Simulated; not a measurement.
Values for one crystal, relaxed and computed with PBE in a plane-wave PAW code; other levels are named.

Volume per atom: 14.95 Å³
Electronic character: metallic (no gap)
Bulk modulus (Birch–Murnaghan fit): 228 GPa
Gap with spin–orbit coupling: none (metallic)
Pressure derivative B′: 4.5
Density of states at the Fermi level: 0.81 states/eV per atom (mean over ±0.08 eV)
Formation energy from the elements (no fitted shifts): 0.14 eV/atom

Task: Which compound is it?
(A) SnMo3C, anti-perovskite
(B) Mn3GeN, anti-perovskite
(C) Ru2C, P-3m1 (C on 1a, Ru on 2d)
(D) Mg3SnO, anti-perovskite

Result: A, SnMo3C, anti-perovskite

Space group Pm-3m (anti-perovskite). The start of the workflow was typed in or built on a structure type; neither database checked (COD, Materials Project) lists it. Whether it is the stable phase at ambient conditions was not checked. The cell was relaxed with PBE under the symmetry of its start; its stability against distortions is not shown here. The run is not spin-polarised. The references are the lowest solids computed at this level, not always the standard phases. Spin–orbit coupling is left out wherever it is not named.

Potentials: the earlier of the program's two PAW sets.
